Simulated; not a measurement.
ZrO2:
Space group Pca2₁ (No. 29); a = 5.2569 Å, b = 5.0501 Å, c = 5.0706 Å, α = β = γ = 90.00°

| atom | site | symmetry | x | y | z |
|---|---|---|---|---|---|
| Zr | 4a | 1 | 0.4687 | 0.7328 | 0.2473 |
| O | 4a | 1 | 0.2681 | 0.4619 | 0.0001 |
| O | 4a | 1 | 0.6329 | 0.0700 | 0.1086 |

Relaxed with PBEsol.

**Question.** Give the optical modes at the zone centre with their infrared activity from DFPT, the unnamed program at the PBEsol level (PAW).

**Answer.** Transverse frequencies, without the LO–TO term; a row sums one degenerate level.

| ω (cm⁻¹) | degeneracy | IR ((D/Å)²/amu) | activity | symmetry |
|---|---|---|---|---|
| 123 | 1 | 7.81 | IR | A1 |
| 166 | 1 | 0.00 | IR-inactive | A2 |
| 166 | 1 | 0.09 | IR | B1 |
| 183 | 1 | 0.00 | IR-inactive | A2 |
| 183 | 1 | 4.10 | IR | A1 |
| 184 | 1 | 7.51 | IR | B2 |
| 192 | 1 | 0.00 | IR-inactive | A2 |
| 229 | 1 | 33.76 | IR | B2 |
| 252 | 1 | 26.90 | IR | B1 |
| 291 | 1 | 0.53 | IR | A1 |
| 293 | 1 | 3.79 | IR | B1 |
| 299 | 1 | 0.00 | IR-inactive | A2 |
| 304 | 1 | 6.97 | IR | B2 |
| 321 | 1 | 52.71 | IR | A1 |
| 330 | 1 | 9.40 | IR | B2 |
| 337 | 1 | 29.20 | IR | B1 |
| 351 | 1 | 0.38 | IR | A1 |
| 371 | 1 | 4.57 | IR | A1 |
| 387 | 1 | 49.21 | IR | B1 |
| 387 | 1 | 0.00 | IR-inactive | A2 |
| 388 | 1 | 56.12 | IR | B2 |
| 442 | 1 | 37.32 | IR | A1 |
| 456 | 1 | 3.84 | IR | B1 |
| 460 | 1 | 0.00 | IR-inactive | A2 |
| 497 | 1 | 12.39 | IR | B2 |
| 529 | 1 | 0.08 | IR | B2 |
| 553 | 1 | 0.00 | IR-inactive | A2 |
| 559 | 1 | 1.87 | IR | A1 |
| 603 | 1 | 3.87 | IR | B1 |
| 623 | 1 | 0.00 | IR-inactive | A2 |
| 654 | 1 | 0.00 | IR-inactive | A2 |
| 667 | 1 | 0.78 | IR | B1 |
| 711 | 1 | 9.82 | IR | B2 |

**Question.** How high does the top mode go among those that the LO–TO term moves?

**Answer.** 708 cm⁻¹ for q along x, 779 cm⁻¹ for q along y, 680 cm⁻¹ for q along z.

Space group Pca2_1. The PBEsol relaxation kept the symmetry of its start. The run is not spin-polarised.

Potentials: the earlier of the program's two PAW sets. The files were generated under PBE; for other functionals the program regenerates the frozen cores, and for LDA and PBEsol the local potential too.
